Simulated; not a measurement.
**Is this CoSn₂ stable against decomposition?**

Level of theory: DFT PBE, scalar-relativistic, plane waves, PAW. All cells share a 420 eV cutoff and Γ-centred k meshes spaced at most about 0.3 Å⁻¹ (about 0.25 or finer for metals, 2π included). No spin polarisation.

Energies over the elements count from the elements' standard structures at the same level, with no fitted energy shifts. The references include grey tin.

These are static total energies at zero pressure.

The competitors are the elements and 6 reference phases of this chemical system (from databases or known types: Co2Sn, Co3Sn, Co3Sn2, CoSn, CoSn2, CoSn3), relaxed at the same level; other known phases may be missing.

The candidate was reached from: random cell.

```
CELL_PARAMETERS angstrom
-3.08841 3.08841 3.22685
3.08841 -3.08841 3.22685
3.08841 3.08841 -3.22685
ATOMIC_POSITIONS crystal
Co 0.78539 0.78539 0.00000
Co 0.21461 0.21461 0.00000
Sn 0.26004 0.26004 0.52008
Sn 0.73996 0.73996 0.47992
Sn 0.26004 0.73996 0.00000
Sn 0.73996 0.26004 0.00000
```

The lowest competing mixture at this composition:

```csv
phase,space group,source,share of atoms,ΔE_f (eV/atom)
Sn,-,element,0.3333,0.000
CoSn,P6/mmm (No. 191),Materials Project,0.6667,-0.087
```

Question: What are the hull's energy here, the candidate's formation energy and its margin?

Answer: The hull lies at -0.058 eV/atom, the weighted sum of the last column. The candidate has 0.165 eV/atom, which is 0.22 eV/atom above it. The candidate matches no cell in the subsets of the Crystallography Open Database and the Materials Project at hand. The margin is far too high for a likely synthesis. The Crystallography Open Database lists this formula in another space group (No. 140).
